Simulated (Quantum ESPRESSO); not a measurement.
## Si3Ge4 (input and log of a self-consistent run)

Computed values, not a measurement. The program is pw.x of Quantum ESPRESSO 7.5 (plane-wave density functional theory). The cell is made up: 7 atoms on a zincblende/diamond lattice with one site empty, with randomly drawn elements, strain and displacements, not relaxed. PseudoDojo standard norm-conserving files (v0.5 for PBE, v0.4.1 for LDA and PBEsol) set the functional; there is no spin polarisation, spin-orbit coupling or dispersion term, and the masses in the input are unused placeholders. A spin-polarised start on this cell or one of its family kept no moment.

Input:

```
&control calculation='scf', pseudo_dir='./dojo.nc.sr.pbe.v0_5.standard.upf', outdir='./o', disk_io='low', tprnfor=.true., tstress=.true. /
&system ibrav=0, nat=7, ntyp=2, nbnd=44, ecutwfc=77.98206166, nosym=.true., tot_charge=0,
 occupations='smearing', smearing='fd', degauss=0.0073498644
/
&electrons conv_thr=7.350e-09, electron_maxstep=60, /
ATOMIC_SPECIES
Ge 1.0 Ge.upf
Si 1.0 Si.upf
CELL_PARAMETERS angstrom
5.4586 0.0 0.0
0.0 5.4586 0.0
0.0 0.0 5.4586
ATOMIC_POSITIONS angstrom
Si -0.1051 -0.0153 0.1646
Ge 0.1434 2.7203 2.7515
Si 2.79 0.0722 2.7911
Ge 2.8054 2.8751 -0.0005
Ge 1.4491 1.3575 1.4615
Si 1.4465 4.1409 4.095
Ge 4.1197 4.1284 1.3918
K_POINTS automatic
6 6 6 1 1 1
```

The log is shortened where brackets say so; the opening notice, blank lines, dates and the lines on written files are dropped, and the path of the files is cut. It prints rydbergs, bohrs and kilobars, and counts compression as positive stress.

```
     Program PWSCF v.7.5
     Parallel version (MPI & OpenMP), running on       4 processor cores
     Number of MPI processes:                 4
     Threads/MPI process:                     1
     [start-up lines left out]
     bravais-lattice index     =            0
     lattice parameter (alat)  =      10.3153  a.u.
     unit-cell volume          =    1097.5907 (a.u.)^3
     number of atoms/cell      =            7
     number of atomic types    =            2
     number of electrons       =        68.00
     number of Kohn-Sham states=           44
     kinetic-energy cutoff     =      77.9821  Ry
     charge density cutoff     =     311.9282  Ry
     scf convergence threshold =      7.3E-09
     mixing beta               =       0.7000
     number of iterations used =            8  plain     mixing
     Exchange-correlation= PBE
                           (   1   4   3   4   0   0   0)
     [axes and pseudopotential details left out]
   Cartesian axes
     site n.     atom                  positions (alat units)
         1        Si     tau(   1) = (  -0.0192540  -0.0028029   0.0301543  )
         2        Ge     tau(   2) = (   0.0262705   0.4983512   0.5040670  )
         3        Si     tau(   3) = (   0.5111201   0.0132268   0.5113216  )
         4        Ge     tau(   4) = (   0.5139413   0.5267101  -0.0000916  )
         5        Ge     tau(   5) = (   0.2654710   0.2486901   0.2677426  )
         6        Si     tau(   6) = (   0.2649947   0.7586011   0.7501924  )
         7        Ge     tau(   7) = (   0.7547173   0.7563111   0.2549738  )
     number of k points=   108  Fermi-Dirac smearing, width (Ry)=  0.0073
     Number of k-points >= 100: set verbosity='high' to print them.
     Dense  grid:   101769 G-vectors     FFT dimensions: (  60,  60,  60)
     Estimated max dynamical RAM per process >     362.29 MB
     Estimated total dynamical RAM >       1.34 GB
     Initial potential from superposition of free atoms
     starting charge      67.9949, renormalised to      68.0000
     Starting wfcs are   48 randomized atomic wfcs
     total cpu time spent up to now is        7.4 secs
     per-process dynamical memory:   317.2 Mb
     Self-consistent Calculation
     iteration #  1     ecut=    77.98 Ry     beta= 0.70
     Davidson diagonalization with overlap
     ethr =  1.00E-02,  avg # of iterations =  3.7
     Threshold (ethr) on eigenvalues was too large:
     Diagonalizing with lowered threshold
     Davidson diagonalization with overlap
     ethr =  1.97E-04,  avg # of iterations =  6.8
     total cpu time spent up to now is       49.8 secs
     total energy              =    -739.67475782 Ry
     estimated scf accuracy    <       0.15481212 Ry
     iteration #  2     ecut=    77.98 Ry     beta= 0.70
     Davidson diagonalization with overlap
     ethr =  2.28E-04,  avg # of iterations =  2.0
     total cpu time spent up to now is       65.8 secs
     total energy              =    -739.68473268 Ry
     estimated scf accuracy    <       0.04799127 Ry
     iteration #  3     ecut=    77.98 Ry     beta= 0.70
     Davidson diagonalization with overlap
     ethr =  7.06E-05,  avg # of iterations =  2.0
     total cpu time spent up to now is       83.8 secs
     total energy              =    -739.69664459 Ry
     estimated scf accuracy    <       0.01688596 Ry
     iteration #  4     ecut=    77.98 Ry     beta= 0.70
     Davidson diagonalization with overlap
     ethr =  2.48E-05,  avg # of iterations =  2.5
     total cpu time spent up to now is       99.4 secs
     total energy              =    -739.69985640 Ry
     estimated scf accuracy    <       0.00337907 Ry
     iteration #  5     ecut=    77.98 Ry     beta= 0.70
     Davidson diagonalization with overlap
     ethr =  4.97E-06,  avg # of iterations =  5.7
     total cpu time spent up to now is      118.7 secs
     total energy              =    -739.70054502 Ry
     estimated scf accuracy    <       0.00011244 Ry
     iteration #  6     ecut=    77.98 Ry     beta= 0.70
     Davidson diagonalization with overlap
     ethr =  1.65E-07,  avg # of iterations =  3.8
     total cpu time spent up to now is      135.8 secs
     total energy              =    -739.70057110 Ry
     estimated scf accuracy    <       0.00002741 Ry
     iteration #  7     ecut=    77.98 Ry     beta= 0.70
     Davidson diagonalization with overlap
     ethr =  4.03E-08,  avg # of iterations =  2.0
     total cpu time spent up to now is      151.1 secs
     total energy              =    -739.70057782 Ry
     estimated scf accuracy    <       0.00000259 Ry
     iteration #  8     ecut=    77.98 Ry     beta= 0.70
     Davidson diagonalization with overlap
     ethr =  3.81E-09,  avg # of iterations =  2.0
     total cpu time spent up to now is      168.7 secs
     total energy              =    -739.70057842 Ry
     estimated scf accuracy    <       0.00000020 Ry
     iteration #  9     ecut=    77.98 Ry     beta= 0.70
     Davidson diagonalization with overlap
     ethr =  2.97E-10,  avg # of iterations =  3.6
     total cpu time spent up to now is      185.2 secs
     total energy              =    -739.70057847 Ry
     estimated scf accuracy    <       0.00000009 Ry
     iteration # 10     ecut=    77.98 Ry     beta= 0.70
     Davidson diagonalization with overlap
     ethr =  1.37E-10,  avg # of iterations =  2.0
     total cpu time spent up to now is      200.8 secs
     End of self-consistent calculation
     Number of k-points >= 100: set verbosity='high' to print the bands.
     the Fermi energy is     7.3979 ev
!    total energy              =    -739.70057849 Ry
     estimated scf accuracy    <          6.6E-09 Ry
     smearing contrib. (-TS)   =      -0.00556402 Ry
     internal energy E=F+TS    =    -739.69501447 Ry
     The total energy is F=E-TS. E is the sum of the following terms:
     one-electron contribution =    -476.11109687 Ry
     hartree contribution      =     277.41482458 Ry
     xc contribution           =    -183.70608523 Ry
     ewald contribution        =    -357.29265695 Ry
     convergence has been achieved in  10 iterations
     Forces acting on atoms (cartesian axes, Ry/au):
     atom    1 type  2   force =     0.08836797    0.05508693   -0.09262924
     atom    2 type  1   force =    -0.05487868    0.02200023    0.04039758
     atom    3 type  2   force =     0.03203211   -0.01077207    0.03965153
     atom    4 type  1   force =    -0.01637626   -0.07750913   -0.02172032
     atom    5 type  1   force =     0.00492078   -0.01663461   -0.07046288
     atom    6 type  2   force =    -0.04041240    0.04752385    0.01921378
     atom    7 type  1   force =    -0.01365352   -0.01969520    0.08554956
     Total force =     0.226789     Total SCF correction =     0.000404
     Computing stress (Cartesian axis) and pressure
          total   stress  (Ry/bohr**3)                   (kbar)     P=       49.58
   0.00028959   0.00006598   0.00007096           42.60        9.71       10.44
   0.00006598   0.00037564  -0.00005426            9.71       55.26       -7.98
   0.00007096  -0.00005426   0.00034590           10.44       -7.98       50.88
     init_run     :      6.89s CPU      7.22s WALL (       1 calls)
     electrons    :    191.68s CPU    193.33s WALL (       1 calls)
     forces       :      2.88s CPU      2.90s WALL (       1 calls)
     stress       :     10.09s CPU     10.10s WALL (       1 calls)
     [timing details left out]
     PWSCF        :   3m31.85s CPU   3m33.97s WALL
     JOB DONE.
```

In other units: free energy -10064.139 eV for the cell, pressure 4.96 GPa, largest force component 2.382 eV/Å. A rerun of a related cell, with the same atoms placed differently, at 1347 eV and a 8 x 8 x 8 mesh moved values by no more than 0.007 eV in energy, 0.02 GPa in stress and 0.006 eV/Å in force.